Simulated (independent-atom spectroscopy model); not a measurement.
# MgPt: X-ray fluorescence

Material: MgPt, density 11.368 g/cm³ (from a DFT-relaxed cell). Simulated primary fluorescence of a thick homogeneous sample (Sherman equation, xraylib cascade cross sections); no secondary enhancement or detector response. Only a fixed set of main lines is modelled (Kα, Kβ; from Sc Lℓ, Lη, Lα, Lβ1-4,6,15, Lγ1-3; from Gd Mα and Mβ, which are rough), and Siegbahn partners within 80 eV are merged at their weighted mean. Lines under 1 keV or 0.3 % are left out.

Conditions: 22.163 keV photons, incidence 45°, take-off 45° from the surface.

| energy (keV) | assignment | relative intensity | depth (μm) |
| --- | --- | --- | --- |
| 2.050 | Pt Mα1,2 | 2.4 | 0.53 |
| 2.127 | Pt Mβ | 1.2 | 0.52 |
| 8.266 | Pt Lℓ | 4.3 | 2.8 |
| 9.362 | Pt Lα2 | 11.2 | 3.6 |
| 9.443 | Pt Lα1 | 100.0 | 3.6 |
| 9.975 | Pt Lη | 1.9 | 4.0 |
| 10.840 | Pt Lβ6 | 1.7 | 4.6 |
| 10.854 | Pt Lβ4 | 9.2 | 4.6 |
| 11.071 | Pt Lβ1 | 83.4 | 4.7 |
| 11.235 | Pt Lβ3 | 11.4 | 4.8 |
| 11.248 | Pt Lβ2,15 | 27.4 | 4.9 |
| 12.942 | Pt Lγ1 | 11.8 | 3.4 |
| 13.273 | Pt Lγ2 | 1.8 | 3.6 |
| 13.361 | Pt Lγ3 | 1.8 | 2.9 |

The depth is the 1/e sampling depth of each line in this geometry.

No peak is listed for Mg: its lines are not excited, lie outside the range or fall under the cut.
